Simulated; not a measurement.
# AcCuGe (BaPtSb-type structure): a workflow

The computed numbers are results of PBEsol, scalar-relativistic (no spin polarisation) in a plane-wave PAW code at 600 eV, 8×8×8 k-mesh, Gaussian smearing of 0.05 eV. The datasets are the program's generated set soft_2.

The start was a prototype's sites filled with these elements, not a measured cell.

Starting cell:

```yaml
crystal:
  lattice:
    - [4.36443, 0.00000, 0.00000]
    - [-2.18222, 3.77971, 0.00000]
    - [0.00000, 0.00000, 4.70031]
  atoms:
    - { symbol: Ac, position: [0.00000, 0.00000, 0.00000] }
    - { symbol: Cu, position: [0.66667, 0.33333, 0.50000] }
    - { symbol: Ge, position: [0.33333, 0.66667, 0.50000] }
```

The first steps of the search for zero pressure:

| run | level | k-mesh | kind | V (Å³/atom) | P (GPa) | gap on the mesh (eV) |
| --- | --- | --- | --- | --- | --- | --- |
| 1 | PBEsol | 6×6×4 | fixed cell | 25.85 | -6.7 | metal |
| 2 | PBEsol | 6×6×4 | shape and atoms relaxed, volume fixed | 25.85 | -7.1 | metal |

(1) At which volume does PBEsol reach zero pressure?

Answer:

(1) 23.03 Å³/atom, about 10.9 % under the start.

The steps that followed:

| run | level | k-mesh | kind | V (Å³/atom) | P (GPa) | E − E(final) (meV/atom) | gap on the mesh (eV) |
| --- | --- | --- | --- | --- | --- | --- | --- |
| 3 | PBEsol | 6×6×4 | shape and atoms relaxed, volume fixed | 24.63 | -4.7 | – | metal |
| 4 | PBEsol | 6×6×4 | shape and atoms relaxed, volume fixed | 23.40 | -1.5 | – | metal |
| 5 | PBEsol | 6×6×4 | shape and atoms relaxed, volume fixed | 22.94 | 0.1 | – | metal |
| 6 | PBEsol | 8×8×8 | shape and atoms relaxed, volume fixed | 22.94 | 0.3 | 0.1 | metal |
| 7 | PBEsol | 8×8×8 | shape and atoms relaxed, volume fixed | 23.03 | 0.0 | 0.0 | metal |

The final structure (symmetry read at 0.01 Å). Symmetry: P-6m2, No. 187, hexagonal system. Conventional cell: a = 4.273 Å, b = 4.273 Å, c = 4.369 Å, α = 90.00°, β = 90.00°, γ = 120.00°. Ac (site symmetry -6m2) has 6 Cu at 3.30 Å and 6 Ge at 3.30 Å as nearest neighbours. Cu (site symmetry -6m2) is surrounded by 3 Ge at 2.47 Å. Ge (site symmetry -6m2) is surrounded by 3 Cu at 2.47 Å. (Neighbours are counted to 15 % beyond the shortest distance.)

At the final geometry the gap, band path included, is zero (metallic). The equation of state gives B0 = 79 GPa and B0′ = 4.6. The runs in the table took roughly 6 core-minutes.

For elements this heavy, spin–orbit coupling would shift levels and gaps; it isn't included here.
